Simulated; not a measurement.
**BaSrTi2O6, first-principles data**

BaSrTi$_{2}$O$_{6}$:
```
BaSrTi2O6
1.0
    3.94093     0.00000     0.00000
    0.00000     3.94093     0.00000
    0.00000     0.00000     8.01642
Ba O Ti Sr
1 6 2 1
Direct
  0.00000   0.00000   0.01143
  0.50000   0.50000   0.99552
  0.50000   0.00000   0.26058
  0.00000   0.50000   0.26058
  0.50000   0.50000   0.50151
  0.50000   0.00000   0.74356
  0.00000   0.50000   0.74356
  0.50000   0.50000   0.27417
  0.50000   0.50000   0.76220
  0.00000   0.00000   0.51409
```

Space group P4mm (No. 99); conventional cell a = b = 3.9409 Å, c = 8.0164 Å, α = β = γ = 90.00°.

Method: the unnamed program at the r²SCAN level (PAW). Structure relaxed to zero pressure with the same functional. Other levels are named where they apply.

Cell and energy:

```
Property                                                       Value
-----------------------------------------------------  -------------
Volume per atom                                             12.45 Å³
Density                                                   5.56 g/cm³
Formation energy from the elements (no fitted shifts)  -3.40 eV/atom
```

Electronic structure:

```
Item                                                                              Value
------------------------------------------------  -------------------------------------
Band gap                                                             2.26 eV (indirect)
Valence-band maximum                                                               at M
Conduction-band minimum                                                            at Γ
Smallest direct gap on the standard path                                        2.72 eV
Electron effective mass                           0.44, 0.44, 8.0 mₑ (principal values)
Electron effective mass with spin–orbit coupling  0.44, 0.44, 7.8 mₑ (principal values)
Hole effective mass                                0.84, 0.84, 20 mₑ (principal values)
Hole effective mass with spin–orbit coupling       0.84, 0.84, 19 mₑ (principal values)
HSE06 gap on the r²SCAN cell                                                    3.33 eV
Gap with spin–orbit coupling                                                    2.25 eV
```

Magnetism:

```
Item                                              Result
--------------  ----------------------------------------
Magnetic order  non-magnetic (starting moments vanished)
```

Mechanics:

```
Property                             Result
----------------------------------  -------
Bulk modulus (Birch–Murnaghan fit)  125 GPa
Pressure derivative B′                 11.0
```

Charges:

```
Item                                                              Result
-------------  ---------------------------------------------------------
Bader charges  Ba +1.57, O -1.31 to -1.28, Ti +2.31 to +2.32, Sr +1.64 e
```

The start of the workflow was typed in or built on a structure type; neither database checked (COD, Materials Project) lists it. Whether it is the stable phase at ambient conditions was not checked. The cell was relaxed with r²SCAN under the symmetry of its start; whether a distortion lowers the energy is not shown. The workflow began spin-polarised and lost its moments. The references are the lowest solids computed at this level, not always the standard phases (solids in place of the gases). Scalar-relativistic: spin–orbit coupling is off unless named, which matters more the heavier the elements.

Potentials: the earlier of the program's two PAW sets. The files were generated under PBE; for other functionals the program regenerates the frozen cores, and for LDA and PBEsol the local potential too.
